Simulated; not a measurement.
NiO (nearly rock salt, R-3m) under volume change, the unnamed program at the PBEsol level (PAW), shape and atoms relaxed at each volume.

```csv
V (Å³/atom),E − E(relaxed) (meV/atom),P (GPa)
7.959,58.5,25.99
8.221,24.5,15.84
8.484,5.8,7.25
8.746,0.0,-0.01
9.008,5.2,-6.16
9.271,(withheld),(withheld)
9.533,(withheld),(withheld)
```

**Question.** Fill in the missing entries.

**Answer.** 
- 9.533, E − E(relaxed) (meV/atom): 42.0
- 9.533, P (GPa): -15.77
- 9.271, E − E(relaxed) (meV/atom): 19.7
- 9.271, P (GPa): -11.36

**Question.** What does a third-order Birch–Murnaghan fit give for V₀, B₀ and B′?

**Answer.** V₀ = 8.75 Å³/atom, B₀ = 222 GPa, B′ = 4.5.

The cell lies within 0.08 Å of space group Fm-3m (rock salt), so the lower symmetry may be a remainder of the relaxation or due to the spin order. Symmetry was held in the PBEsol relaxation, as lowered by the spin order. Magnetic state: antiferromagnetic, chosen from 5 collinear starts compared on coarse meshes (ties went to the first, and starts can fall back to one state), not a proven ground state. Textbook magnetic order: antiferromagnetic. No Hubbard U is applied.

Potentials: the earlier of the program's two PAW sets. The files were generated under PBE; for other functionals the program regenerates the frozen cores, and for LDA and PBEsol the local potential too.
